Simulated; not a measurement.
K2S (anti-fluorite, space group No. 225), r²SCAN (plane waves, PAW). The conduction-band minimum lies at Γ, with 1 equivalent valley. Second derivatives d²E/dk² of the lowest band at one valley (eV·Å²), along Cartesian directions:

```tsv
direction	d²E/dk²
[100]	20.41
[010]	20.41
[001]	20.41
[110]	20.41
[101]	20.41
[011]	20.41
```

### Question
Find the principal effective masses, the density-of-states mass and the conductivity mass.

### Answer
Off-diagonal terms follow from H_xy = H[110] − (H_xx + H_yy)/2, and m*/mₑ = 7.620 eV·Å² over each eigenvalue: 0.37, 0.37, 0.37. One valley's DOS mass (m₁m₂m₃)^(1/3) = 0.37, conductivity mass 3/(Σ 1/mᵢ) = 0.37 mₑ.

### Question
What effective density of states Nc follows at 300 K for parabolic valleys?

### Answer
Nc = 2.509e19 × 1 × (0.37)^(3/2) ≈ 5.6e18 cm⁻³.

### Question
With the computed static dielectric constant 5.69 (mean of the diagonal), estimate a hydrogenic donor's binding energy and radius.

### Answer
E = 13.606 eV × 0.37/5.69² ≈ 160 meV; a = 0.529 Å × ε/m* ≈ 8.1 Å. Semilocal masses tend to be too small where the gap is.

Space group Fm-3m (anti-fluorite). Symmetry was held in the r²SCAN relaxation; of distortions, only those at the zone centre were tested.

Potentials: the later of the program's two PAW sets.
